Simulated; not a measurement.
SiO2 (space group Fd-3m)

```yaml
crystal:
  lattice:
    - [0.00000, 3.70063, 3.70063]
    - [3.70063, 0.00000, 3.70063]
    - [3.70063, 3.70063, 0.00000]
  atoms:
    - { symbol: Si, position: [0.75000, 0.75000, 0.75000] }
    - { symbol: Si, position: [0.50000, 0.50000, 0.50000] }
    - { symbol: O, position: [0.62500, 0.62500, 0.12500] }
    - { symbol: O, position: [0.62500, 0.12500, 0.62500] }
    - { symbol: O, position: [0.62500, 0.62500, 0.62500] }
    - { symbol: O, position: [0.12500, 0.62500, 0.62500] }
```

Equation-of-state scan: isotropic scaling of the cell above, V₀ being its volume. Symmetry pins the atoms to their sites.

The numbers are results of r2SCAN (plane waves to 500 eV, PAW, scalar-relativistic), not measurements. k mesh 8×8×8 (Γ-centred), Fermi-Dirac smearing 0.05 eV. E stands for the smeared free energy. Compression counts positive. SiO2 was relaxed with its symmetry unable to fall. This is a high-temperature form of SiO2. ΔE is measured from the relaxed starting cell.

```csv
V (Å³/atom),ΔE (meV/atom)
14.190,282.0
14.641,186.3
15.091,113.6
15.542,60.9
15.992,withheld
16.442,6.2
16.893,0.0
17.344,5.7
17.794,21.7
18.244,46.8
18.695,79.9
19.145,120.0
19.596,166.2
```

Problem. Fit a third-order Birch-Murnaghan form (E₀, V₀, B₀, B₀′ free) to the given rows and predict ΔE at V = 15.992.

Solution. Least squares on the 12 given rows: ΔE = E₀ + (9V₀B₀/16)·y²·[2 + (B₀′ − 4)y], y = (V₀/V)^(2/3) − 1, with V₀ = 16.894 Å³/atom, B₀ = 157.3 GPa (160.2 GPa = 1 eV/Å³; the term in eV is multiplied by 1000), B₀′ = 3.90, E₀ = 0.07 meV/atom; root-mean-square residual 0.06 meV/atom. At 15.992 the fit gives 25.9 meV/atom; the calculation gives 25.8 meV/atom, so the interpolation is off by 0.1 (+0.4 %). For the pressure the fit gives 9.6 GPa against the computed 9.6 GPa.

(Under strain, the slope of the energy per volume gives the stress and its curvature an elastic modulus.)
